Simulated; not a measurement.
**Ba6LiNb2IrCl2O12: Field gradients at the nuclei**

The cell is a Materials Project structure (computed, not necessarily an observed phase), atoms as given.

```
CELL_PARAMETERS angstrom
5.95680 0.00000 0.00000
-2.97840 5.15874 0.00000
0.00000 0.00000 15.55815
ATOMIC_POSITIONS crystal
Ba 0.00000 0.00000 0.36329
Ba 0.00000 0.00000 0.78902
Ba 0.33333 0.66667 0.63557
Ba 0.33333 0.66667 0.89112
Ba 0.00000 0.00000 0.06647
Ba 0.33333 0.66667 0.23276
Li 0.33333 0.66667 0.06318
Nb 0.66667 0.33333 0.81794
Nb 0.66667 0.33333 0.18349
Ir 0.66667 0.33333 0.00090
Cl 0.33333 0.66667 0.42882
Cl 0.00000 0.00000 0.58078
O 0.81922 0.63844 0.91308
O 0.99504 0.49752 0.75786
O 0.82786 0.65571 0.24527
O 0.50248 0.00496 0.75786
O 0.50248 0.49752 0.75786
O 0.50861 0.01721 0.08833
O 0.82786 0.17214 0.24527
O 0.98279 0.49139 0.08833
O 0.50861 0.49139 0.08833
O 0.36156 0.18078 0.91308
O 0.34429 0.17214 0.24527
O 0.81922 0.18078 0.91308
```

Sites (sets of like atoms) are named by element and the number of their first atom in this list.

The numbers come from a DFT calculation (PBE, plane waves and PAW, scalar-relativistic, 420 eV cutoff, Γ-centred 5×5×2 k-points, Fermi–Dirac smearing 0.02 eV).

Conventions: |V_zz| ≥ |V_yy| ≥ |V_xx|, η = (V_xx − V_yy)/V_zz, C_Q = eQV_zz/h. Directions are in the Cartesian axes of the cell vectors above, for the atom listed; none is given where the gradient is under 0.02 or η is above 0.95.

Task: Give the quadrupolar parameters of the distinct sites.

Result: 

```json
{"site": "Ba1", "first atom": "1", "first shell": "3 O at 2.55 Å, 4 Cl at 3.38–3.59 Å; also 3 Ba at 3.99 Å", "V_zz (10²¹ V/m²)": "-15.67", "η": "0.00", "direction of V_zz (x, y, z)": "0.00 0.00 1.00"}
{"site": "Ba2", "first atom": "2", "first shell": "9 O at 2.68–3.02 Å, 1 Cl at 3.24 Å", "V_zz (10²¹ V/m²)": "-1.59", "η": "0.00", "direction of V_zz (x, y, z)": "0.00 0.00 1.00"}
{"site": "Ba3", "first atom": "3", "first shell": "3 O at 2.58 Å, 4 Cl at 3.22–3.54 Å", "V_zz (10²¹ V/m²)": "-15.97", "η": "0.00", "direction of V_zz (x, y, z)": "0.00 0.00 1.00"}
{"site": "Ba4", "first atom": "4", "first shell": "1 Li at 2.68 Å, 9 O at 2.71–3.00 Å", "V_zz (10²¹ V/m²)": "12.75", "η": "0.00", "direction of V_zz (x, y, z)": "0.00 0.00 1.00"}
{"site": "Ba5", "first atom": "5", "first shell": "12 O at 3.00–3.30 Å", "V_zz (10²¹ V/m²)": "4.55", "η": "0.00", "direction of V_zz (x, y, z)": "0.00 0.00 1.00"}
{"site": "Ba6", "first atom": "6", "first shell": "1 Li at 2.64 Å, 9 O at 2.88–2.99 Å, 1 Cl at 3.05 Å", "V_zz (10²¹ V/m²)": "7.41", "η": "0.00", "direction of V_zz (x, y, z)": "0.00 0.00 1.00"}
{"site": "Li", "first atom": "7", "first shell": "3 O at 1.85 Å", "V_zz (10²¹ V/m²)": "0.79", "η": "0.00", "direction of V_zz (x, y, z)": "0.00 0.00 1.00"}
{"site": "Nb8", "first atom": "8", "first shell": "6 O at 1.93–2.16 Å", "V_zz (10²¹ V/m²)": "1.58", "η": "0.00", "direction of V_zz (x, y, z)": "0.00 0.00 1.00"}
{"site": "Nb9", "first atom": "9", "first shell": "6 O at 1.92–2.20 Å", "V_zz (10²¹ V/m²)": "0.23", "η": "0.00", "direction of V_zz (x, y, z)": "0.00 0.00 1.00"}
{"site": "Ir", "first atom": "10", "first shell": "6 O at 2.08–2.12 Å", "V_zz (10²¹ V/m²)": "9.10", "η": "0.00", "direction of V_zz (x, y, z)": "0.00 0.00 1.00"}
{"site": "Cl11", "first atom": "11", "first shell": "5 Ba at 3.05–3.59 Å", "V_zz (10²¹ V/m²)": "0.35", "η": "0.00", "direction of V_zz (x, y, z)": "0.00 0.00 1.00"}
{"site": "Cl12", "first atom": "12", "first shell": "5 Ba at 3.24–3.54 Å", "V_zz (10²¹ V/m²)": "0.28", "η": "0.00", "direction of V_zz (x, y, z)": "0.00 0.00 1.00"}
{"site": "O13", "first atom": "13", "first shell": "1 Ir at 2.08 Å, 1 Nb at 2.16 Å, angle 84°; also 4 Ba at 2.68–3.03 Å", "V_zz (10²¹ V/m²)": "7.93", "η": "0.24", "direction of V_zz (x, y, z)": "0.00 -0.68 0.73"}
{"site": "O14", "first atom": "14", "first shell": "1 Nb at 1.93 Å; also 4 Ba at 2.58–3.02 Å", "V_zz (10²¹ V/m²)": "-2.05", "η": "0.78", "direction of V_zz (x, y, z)": "0.85 0.49 0.17"}
{"site": "O15", "first atom": "15", "first shell": "1 Nb at 1.92 Å; also 4 Ba at 2.55–3.30 Å", "V_zz (10²¹ V/m²)": "-2.22", "η": "0.87", "direction of V_zz (x, y, z)": "0.00 0.98 -0.19"}
{"site": "O18", "first atom": "18", "first shell": "1 Li at 1.85 Å, 1 Ir at 2.12 Å, 1 Nb at 2.20 Å; also 3 Ba at 2.88–3.00 Å", "V_zz (10²¹ V/m²)": "7.99", "η": "0.37", "direction of V_zz (x, y, z)": "0.00 0.72 -0.70"}
```

An axis of threefold or higher order runs through Ba1, Ba2, Ba3, Ba4, Ba5 and Ba6 and others, so V_zz lies along it and η is zero.

The largest force is 0.4 eV/Å, so the atoms aren't at the calculated equilibrium and relaxing them would move these values. Spin–orbit coupling is left out, which by the program's warning shifts gradients at and beside heavy atoms such as Ir by some per cent, and by up to a factor of two. With these PAW files V_zz is typically within 2 to 3 % of all-electron values, but misses above 10 % occur on Li.

Run time: the run behind this (24 atoms in its input) needed 2.1 min of wall time on one thread of Arm Neoverse V1. Command: `dft run input.yaml --threads 1 --pin off --max-ram 2560MiB --backend cpu --events-out ev --progress --plain --runs-dir out`. The host was shared with other jobs. The program was a development build.
